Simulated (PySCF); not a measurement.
**What different calculations give for Cl2OTi (SMILES [O]=[Ti]([Cl])[Cl])**

```json
[
 {"quantity": "dipole moment", "value": "0.54 D", "level": "PBE/def2-TZVPD, PySCF", "conditions": "[1]"},
 {"quantity": "dipole moment", "value": "0.57 D", "level": "r2SCAN/def2-TZVPD, PySCF", "conditions": "[1]"},
 {"quantity": "highest occupied level", "value": "-7.94 eV", "level": "PBE/def2-TZVPD, PySCF", "conditions": "[1]"},
 {"quantity": "highest occupied level", "value": "-8.30 eV", "level": "r2SCAN/def2-TZVPD, PySCF", "conditions": "[1]"},
 {"quantity": "mean static polarisability", "value": "66.5 bohr³", "level": "PBE/def2-TZVPD, PySCF", "conditions": "[1]"},
 {"quantity": "mean static polarisability", "value": "64.1 bohr³", "level": "r2SCAN/def2-TZVPD, PySCF", "conditions": "[1]"},
 {"quantity": "orbital gap", "value": "3.08 eV", "level": "PBE/def2-TZVPD, PySCF", "conditions": "[1]"},
 {"quantity": "orbital gap", "value": "3.53 eV", "level": "r2SCAN/def2-TZVPD, PySCF", "conditions": "[1]"}
]
```

[1] gas phase, geometry ωB97X-D3(BJ)/def2-SVP.

Read each number with its level of theory.
